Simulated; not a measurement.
Crystals of one structure type (rock salt) and one family of elements, relaxed and computed with an electronic-structure code at the r²SCAN level (PAW).

```json
[
 {"crystal": "RbCl", "K_Hill (GPa)": "16.7", "G_Hill (GPa)": "8.3"},
 {"crystal": "LiI", "K_Hill (GPa)": "20.9", "G_Hill (GPa)": "?"},
 {"crystal": "NaBr", "K_Hill (GPa)": "22.4", "G_Hill (GPa)": "13.6"},
 {"crystal": "LiBr", "K_Hill (GPa)": "27.9", "G_Hill (GPa)": "18.5"}
]
```

Problem. Fit a straight line to ln G against ln K and predict the withheld value.

Solution. Least squares on the 3 shown rows: ln G = 1.57 × ln K + (-2.294), with a scatter of 2 %. For LiI this gives 11.9. The run itself gave 13.6, outside the scatter: the line misses something about this case.

All cells were relaxed under the symmetry of their starts (and spin orders); stability against distortions was not tested throughout. Scalar-relativistic: spin–orbit coupling is off unless named, which matters more the heavier the elements.

Potentials: the later of the program's two PAW sets.
